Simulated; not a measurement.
## ZrO₂: two-dimensional strain map

Method: DFT LDA, scalar-relativistic, plane waves, PAW. Settings: plane waves to 420 eV, k-mesh 6×6×8 (Γ-centred), Gaussian smearing 0.05 eV. No spin polarisation. Energies are free energies at this smearing, counted from the undisturbed cell; pressure is positive in compression.

Zero of the scan (relaxed at this level; this rutile-type form isn't the usual structure):

```
Zr O
1.0
     4.81304    0.00000    0.00000
     0.00000    4.81304    0.00000
     0.00000    0.00000    3.22190
Zr O
2 4
Cartesian
  0.0000 0.0000 0.0000
  2.4065 2.4065 1.6109
  3.3422 1.4709 0.0000
  0.9356 0.9356 1.6109
  3.8774 3.8774 1.6109
  1.4709 3.3422 0.0000
```

The cell is strained by p along both x and y and by q along z, fractional coordinates fixed. Points are written (p, q).

Energy above the undisturbed cell in meV/atom (a dash: not computed):

```
 p \ q  -0.050  -0.025  0.000  0.025  0.050
-0.050   238.1   153.6  103.0   81.0   82.9
-0.025   117.3    54.8   24.1   20.0   38.1
 0.000    56.2       ?    0.0   11.7   44.3
 0.025    44.9       ?      ?   46.8   91.8
 0.050       ?    64.2   79.7  117.2  173.0
```

Question: Fill in the withheld energies.

Answer: (0.000, -0.025): 13.2; (0.025, -0.025): 19.0; (0.025, 0.000): 21.2; (0.050, -0.050): 75.1.

Time and hardware: 25 of the runs behind this (LDA single point; inputs of 6 atoms) needed 7.5 to 13 s of wall time each (median 8.6 s), on 2 threads of Intel Xeon at 2.5 GHz (Skylake/Cascade Lake). Launch command: `dft run input.yaml --threads 2 --pin off --max-ram 5120MiB --backend cpu --events-out ev --progress --plain --runs-dir out`. The hosts were shared with other jobs. The program was a development build.
